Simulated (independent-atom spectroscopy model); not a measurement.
Sr₂SeS: ion backscattering

Material: Sr₂SeS, density 4.061 g/cm³ (from a DFT-relaxed cell). Calculated for a thin film: kinematic factor at the mean atomic weight, Rutherford cross section in the laboratory frame with L'Ecuyer screening, area = atoms × cross section. Energy loss, isotope splitting and nuclear resonances are left out, resolution is ideal, and atoms about as light as the ion give no peak.

Input settings:

```yaml
task: "rbs"
elements: ["Sr", "Se", "S"]
counts: [2, 1, 1]
density: 4.061   # g/cm^3
ion: "He"
ion_energy: 2.3   # MeV
scattering_angle: 170   # deg
```

Conditions: 2.3 MeV ⁴He ions, scattering angle 170°.

| energy (keV) | assignment | relative intensity | kinematic factor | cross section (b/sr) |
| --- | --- | --- | --- | --- |
| 1398 | S | 8.7 | 0.6076 | 0.246 |
| 1880 | Se | 40.0 | 0.8176 | 1.14 |
| 1918 | Sr | 100.0 | 0.8340 | 1.42 |
